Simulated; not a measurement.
An input:

Input:
```yaml
crystal:
  lattice:
    - [1.8461292828, 1.0658632384, 10.604246561]
    - [-1.8461292828, 1.0658632384, 10.604246561]
    - [0.0, -2.1317264767, 10.604246561]
  atoms:
    - { symbol: Hf, position: [0.7936422464, 0.7936422464, 0.7936422464] }
    - { symbol: Hf, position: [0.2063577536, 0.2063577536, 0.2063577536] }
    - { symbol: I, position: [0.391251923, 0.391251923, 0.391251923] }
    - { symbol: I, position: [0.608748077, 0.608748077, 0.608748077] }
    - { symbol: N, position: [0.1394895433, 0.1394895433, 0.1394895433] }
    - { symbol: N, position: [0.8605104567, 0.8605104567, 0.8605104567] }
kpoints:
  mp_grid: { grid: [9, 9, 9] }
hamiltonian:
  xc: r2scan
  dispersion: d4
  pseudopotentials: { kind: paw }
scf:
  occupations: { method: gaussian, width: 0.01 }
relax:
  f_tol: 0.01
  max_steps: 60
  cell: { stress_tol: 0.008 }
output: { eigenvalues: true }
```

Question: How many symmetry operations and irreducible k-points will the run report?

Answer: 12 operations, 85 of 729 k-points.

Question: With a cutoff of 500 eV, how many plane waves at Γ?

Answer: 3171.

It took around 5 core-minutes (rough) on shared server cores.

Space group R-3m. The first step of the workflow began from a Materials Project structure, measured or hypothetical; the Crystallography Open Database copy checked does not list it. Whether it is the stable phase at ambient conditions was not checked. The r²SCAN+D4 relaxation kept the symmetry of its start; whether a distortion lowers the energy is not shown. The run is not spin-polarised. Spin–orbit coupling is left out wherever it is not named.

Potentials: the later of the program's two PAW sets.

The program is a plane-wave DFT code.
